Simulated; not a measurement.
A starting guess for AlCo:

```yaml
crystal:
  lattice:
    - [2.94203, 0.00000, 0.00000]
    - [0.00000, 2.94203, 0.00000]
    - [0.00000, 0.00000, 2.94203]
  atoms:
    - { symbol: Al, position: [0.00000, 0.00000, 0.00000] }
    - { symbol: Co, position: [0.50000, 0.50000, 0.50000], spin: 3.0 }
```

Q: What pressure does PBEsol (plane waves, PAW) find here?

A: -18.4 GPa.

Q: Cell and atoms are relaxed under the start's symmetry. What changes?

A: The volume shrinks by 11.7 % and the energy changes by -95 meV/atom; space group Pm-3m. Structure at the end of this first relaxation, on an 11×11×11 k-mesh:
```yaml
crystal:
  lattice:
    - [2.82271, 0.00000, 0.00000]
    - [0.00000, 2.82271, 0.00000]
    - [0.00000, 0.00000, 2.82271]
  atoms:
    - { symbol: Al, position: [0.00000, 0.00000, 0.00000] }
    - { symbol: Co, position: [0.50000, 0.50000, 0.50000] }
```

The cell was relaxed with PBEsol under the symmetry of its start. The workflow began spin-polarised and lost its moments.

Potentials: the later of the program's two PAW sets.
